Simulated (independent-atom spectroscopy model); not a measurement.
Calculated for a thin film: kinematic factor at the mean atomic weight, Rutherford cross section in the laboratory frame with L'Ecuyer screening, area = atoms × cross section. Energy loss, isotope splitting and nuclear resonances are left out, resolution is ideal, and atoms about as light as the ion give no peak. Conditions: 1.5 MeV ⁴He ions, scattering angle 170°.

Task: Every element of the compound shows at least one peak. Which elements are present, and in what ratio?

```
energy (keV)  relative intensity
         110                 1.0
         544                 7.3
         642                19.2
        1144               100.0
```

In this model the signal per atom, relative to the largest, is 0.00524 for the peak at 110, 0.0729 for the peak at 544, 0.0958 for the peak at 642, 1.00 for the peak at 1144.

Result: Li₂NiOF₂. Assignments: 110 Li, 544 O, 642 F, 1144 Ni. Intensity over signal per atom gives Li 1.0/0.00524 ≈ 200, O 7.3/0.0729 ≈ 100, F 19.2/0.0958 ≈ 200, Ni 100.0/1.00 ≈ 100, in the ratio 2 : 1 : 2 : 1.
